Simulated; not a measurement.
A starting guess for TiO2:

```
CELL_PARAMETERS angstrom
      5.13800     0.00000     0.00000
      0.00000     9.17400     0.00000
      0.00000     0.00000     5.44900
ATOMIC_POSITIONS crystal
  Ti 0.13720 0.12890 0.90280
  Ti 0.63720 0.37110 0.09720
  Ti 0.86280 0.62890 0.59720
  Ti 0.36280 0.87110 0.40280
  Ti 0.86280 0.87110 0.09720
  Ti 0.36280 0.62890 0.90280
  Ti 0.13720 0.37110 0.40280
  Ti 0.63720 0.12890 0.59720
  O  0.81650 0.00950 0.85090
  O  0.31650 0.49050 0.14910
  O  0.18350 0.50950 0.64910
  O  0.68350 0.99050 0.35090
  O  0.18350 0.99050 0.14910
  O  0.68350 0.50950 0.85090
  O  0.81650 0.49050 0.35090
  O  0.31650 0.00950 0.64910
  O  0.46340 0.23140 0.88900
  O  0.96340 0.26860 0.11100
  O  0.53660 0.73140 0.61100
  O  0.03660 0.76860 0.38900
  O  0.53660 0.76860 0.11100
  O  0.03660 0.73140 0.88900
  O  0.46340 0.26860 0.38900
  O  0.96340 0.23140 0.61100
```

What pressure and largest force component does DFT-PBEsol with PAW potentials find here?

-1.7 GPa and 0.11 eV/Å.

Cell and atoms are relaxed under the start's symmetry. What changes?

The volume shrinks by 0.6 % and the energy changes by -1 meV/atom; space group Pbca. Structure at the end of this first relaxation, on a coarse k-mesh:
```
CELL_PARAMETERS angstrom
      5.11953     0.00000     0.00000
      0.00000     9.16718     0.00000
      0.00000     0.00000     5.43913
ATOMIC_POSITIONS crystal
  Ti 0.13807 0.12890 0.90463
  Ti 0.63807 0.37110 0.09537
  Ti 0.86193 0.62890 0.59537
  Ti 0.36193 0.87110 0.40463
  Ti 0.86193 0.87110 0.09537
  Ti 0.36193 0.62890 0.90463
  Ti 0.13807 0.37110 0.40463
  Ti 0.63807 0.12890 0.59537
  O  0.81577 0.01029 0.85155
  O  0.31577 0.48971 0.14845
  O  0.18423 0.51029 0.64845
  O  0.68423 0.98971 0.35155
  O  0.18423 0.98971 0.14845
  O  0.68423 0.51029 0.85155
  O  0.81577 0.48971 0.35155
  O  0.31577 0.01029 0.64845
  O  0.46465 0.22999 0.89084
  O  0.96465 0.27001 0.10916
  O  0.53535 0.72999 0.60916
  O  0.03535 0.77001 0.39084
  O  0.53535 0.77001 0.10916
  O  0.03535 0.72999 0.89084
  O  0.46465 0.27001 0.39084
  O  0.96465 0.22999 0.60916
```

The cell was relaxed with PBEsol under the symmetry of its start. The run is not spin-polarised.

Potentials: the later of the program's two PAW sets.
